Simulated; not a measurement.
Each is relaxed and computed with r²SCAN in a plane-wave PAW code. Which is the only metal?
(A) TiO2, rutile
(B) CoLi3Nb3O12Ti, P1 (Pearson symbol aP20)
(C) TiH, P4_2/mmc (Ti on 2c, H on 2e)
(D) Mg2H6Os, Fm-3m (Mg on 8c, H on 24e, Os on 4a)

C, TiH, P4_2/mmc (Ti on 2c, H on 2e). TiH: metal; Mg2H6Os: gap 3.82 eV; TiO2: gap 2.22 eV (direct); CoLi3Nb3O12Ti: gap 1.48 eV. Spin orders computed, not proven ground states: CoLi3Nb3O12Ti, P1 (Pearson symbol aP20) ferromagnetic. Typed or built starts, not in the databases checked: CoLi3Nb3O12Ti, P1 (Pearson symbol aP20). Standing as an ambient phase not checked: TiH, P4_2/mmc (Ti on 2c, H on 2e); Mg2H6Os, Fm-3m (Mg on 8c, H on 24e, Os on 4a). Unstable at this level: Mg2H6Os, Fm-3m (Mg on 8c, H on 24e, Os on 4a). All cells were relaxed under the symmetry of their starts (and spin orders); stability against distortions was not tested throughout. Rows with no word on spin ran without spin polarisation. No Hubbard U is applied. Scalar-relativistic: spin–orbit coupling is off unless named, which matters more the heavier the elements.

Potentials: the later of the program's two PAW sets.
